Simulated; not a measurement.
What a trial cell of PbS relaxes into

Computed with DFT PBE, scalar-relativistic, plane waves, PAW. Cutoff 420 eV, Gaussian smearing, Γ-centred meshes. Cell and atoms relax first on a coarse mesh and then on a converged one. In between, the cell is made exact in the group found at 0.06 Å. The steps can't lower the symmetry of their start. No spin polarisation.

The guess for PbS was made by a generator: 5-connected net, two elements alternating (I4mm, No. 107). Lengths were set from tabulated atomic sizes, so they are only a guess.

```
Pb S
1.0
    -1.81408    1.81408    2.85676
     1.81408   -1.81408    2.85676
     1.81408    1.81408   -2.85676
Pb S
1 1
Direct
  0.78650 0.78650 0.00000
  0.21350 0.21350 0.00000
```

The zero of energy is the elements' standard structures at the same level; no fitted shifts are applied.

Question: Where does the relaxation end?

Answer: The symmetry goes from I4mm (No. 107) to Fm-3m (No. 225). The end has the rock salt type. The volume per atom grows by 44.3 %, from 18.8 to 27.1 Å³. The shortest distance goes from 2.44 Å (Pb–S) to 3.01 Å (Pb–S). The energy falls by about 1.0 eV/atom (the start's value is from the coarse mesh). The end is written in a standard setting, so origin, axes and order of atoms can differ from the start's. Conventional cell: a = 6.010 Å. Around Pb lie 6 S at 3.01 Å; around S lie 6 Pb at 3.01 Å.

```yaml
crystal:
  lattice:
    - [0.00000, 3.00503, 3.00503]
    - [3.00503, 0.00000, 3.00503]
    - [3.00503, 3.00503, 0.00000]
  atoms:
    - { symbol: Pb, position: [0.50000, 0.50000, 0.50000] }
    - { symbol: S, position: [0.00000, 0.00000, 0.00000] }
```

Question: Give its energy and gap.

Answer:

- Formation energy: −0.550 eV/atom
- Gap on the 10×10×10 mesh of the 2-atom cell: 0.49 eV

It lies below the elements, which doesn't yet make it stable against other compounds or structures.

The last run used Gaussian smearing of 0.02 eV. These runs have no spin–orbit coupling, which can matter for Pb. Kohn–Sham gaps at this level usually fall short of measured ones. The missing spin–orbit coupling can work the other way here. The reference form of S is held partly by dispersion forces, which this level lacks. A later test with randomly moved atoms came back to the same energy, though modes that don't fit the test's cell weren't probed. In all, the 3 runs took 20 s on 1 thread of Intel(R) Xeon(R) Platinum 8488C (Sapphire Rapids), with other jobs on the host.
